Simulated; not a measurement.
Ba$_{2}$N:
```xyz
3
Lattice="3.9538 0.0000 0.0000 -1.9769 3.4241 0.0000 0.0000 0.0000 32.0000" Properties=species:S:1:pos:R:3 pbc="T T F"
Ba     1.9769     1.1414    14.5028
N      0.0000     0.0000    16.0000
Ba     0.0000     2.2827    17.4972
```
The layer is periodic in x and y and isolated along z.

Relaxed with r²SCAN+D4. Special points in fractions of this cell's reciprocal vectors: Γ (0.000, 0.000, 0.000); M (0.500, 0.000, 0.000); K (0.333, 0.333, 0.000).

List the band energies nearest the Fermi level at these points for the unnamed program at the r²SCAN+D4 level (PAW).

In eV from the Fermi level; about four levels below and three above (degenerate sets whole), none deeper than 8.9 eV; points with the same levels are listed once.

```
k                    below                above
-  -----------------------  -------------------
Γ  -2.52 -2.52 -0.92 -0.30  1.13 1.88 2.36 2.36
M  -2.80 -2.20 -2.10 -0.19       1.08 1.42 1.87
K        -2.28 -2.28 -2.03       1.02 1.34 1.34
```

Space group P-3m1 (1T M2X-type). The layer was typed in or built on a layer type; whether it exists free-standing was not checked. The r²SCAN+D4 relaxation kept the symmetry of its start; its stability against distortions is not shown here. With an odd number of electrons in the cell and no spin polarisation, the count alone makes it a metal. Scalar-relativistic: spin–orbit coupling is off unless named, which matters more the heavier the elements.

Potentials: the later of the program's two PAW sets.
